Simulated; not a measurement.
The relaxed structure here is a generated cell of Nb: the first start was made by placing the elements on the sites of a structure type, and the end was not matched to a known phase here, so it may be hypothetical. Known forms of Nb include space group No. 229.

A relaxed structure of Nb. All values below come from PBEsol (plane waves to 420 eV, PAW, scalar-relativistic).

```xyz
2
Lattice="0.0000 2.2864 5.0099 1.5927 0.0000 5.0099 1.5927 2.2864 0.0000" Properties=species:S:1:pos:R:3 pbc="T T T"
Nb     1.5927     2.2864     8.6654
Nb     1.5927     2.2864     1.3544
```

Task: Determine the symmetry and give the standard cell with its independent sites.

Result: Space group Fmmm (No. 69); a = 3.185 Å, b = 4.573 Å, c = 10.020 Å, α = β = γ = 90.00°

```json
[
 {"atom": "Nb", "site": "8i", "symmetry": "mm2", "x": "0.0000", "y": "0.0000", "z": "0.1352"}
]
```

Task: Give the shortest distances between elements (the closest pairs, up to four, under 3.6 Å).

Result: Nb–Nb 2.71 Å.

- Volume per atom: 18.24 Å³
- Density: 8.46 g/cm³
- Band gap: zero (metallic)
- Density of states at the Fermi level: about 0.93 states/eV/atom (0.05 eV Fermi–Dirac broadening, 18×18×18 k-mesh)

No spin polarisation in the result.

The run could not lose the symmetry of its start, so the end can be a saddle point.
